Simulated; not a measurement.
PbS (rock salt, space group No. 225) at seven volumes, plane-wave PAW r²SCAN, scaled uniformly. One row is withheld.

| V (Å³/atom) | P (GPa) | gap on the k-mesh (eV) |
|---|---|---|
| 24.256 | 6.67 | 0.29 |
| 25.056 | 4.09 | 0.44 |
| 25.855 | ? | ? |
| 26.655 | 0.00 | 0.69 |
| 27.455 | -1.60 | 0.79 |
| 28.254 | -2.97 | 0.89 |
| 29.054 | -4.14 | 0.96 |

Task: Fit the shown pressures and predict the withheld one.

Result: P = (3/2)B₀(x^(7/2) − x^(5/2))[1 + (3/4)(B′ − 4)(x − 1)] with x = (V₀/V)^(2/3). Least squares on the six rows gives V₀ = 26.657 Å³/atom, B₀ = 57.8 GPa, B′ = 4.27. At V = 25.855, x = 1.0206 and P = 1.88 GPa. The run itself gave 1.88 GPa.

Task: Do the same for the gap.

Result: A parabola in y = ln(V/V₀) gives E_g = 0.69 + (3.7)y + (-6)y² eV; at y = -0.0305 that is 0.57 eV. The run gave 0.58 eV.

Space group Fm-3m (rock salt). The cell was relaxed with r²SCAN under the symmetry of its start. The volume moved by -28 % from the start of the relaxation. Spin–orbit coupling is left out wherever it is not named.

Potentials: the later of the program's two PAW sets.
